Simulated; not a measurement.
Li5NCl2:
```xyz
8
Lattice="1.8113 1.0458 9.5203 -1.8113 1.0458 9.5203 0.0000 -2.0915 9.5203" Properties=species:S:1:pos:R:3 pbc="T T T"
Li     0.0000     0.0000    14.2804
Li     0.0000     0.0000    26.6562
Li     0.0000     0.0000     1.9046
Li     0.0000     0.0000    19.2574
Li     0.0000     0.0000     9.3034
N      0.0000     0.0000     0.0000
Cl     0.0000     0.0000     6.2365
Cl     0.0000     0.0000    22.3243
```

Relaxed with r²SCAN.

Problem. Give charges and volumes of the independent atoms from Bader basins, r²SCAN in a plane-wave PAW code.

Solution. 

```csv
atom,Bader charge (e),Bader volume (Å³)
Li1,+0.91,3.6
Li2,+0.88,3.5
Li4,+0.85,3.3
N6,-2.49,28.7
Cl7,-0.94,31.1
```

Space group R-3m. The workflow started from a Materials Project entry (that database holds measured and hypothetical structures alike); the Crystallography Open Database copy checked does not list it. Whether it is the stable phase at ambient conditions was not checked. The r²SCAN relaxation kept the symmetry of its start; its stability against distortions is not shown here.

Potentials: the later of the program's two PAW sets.
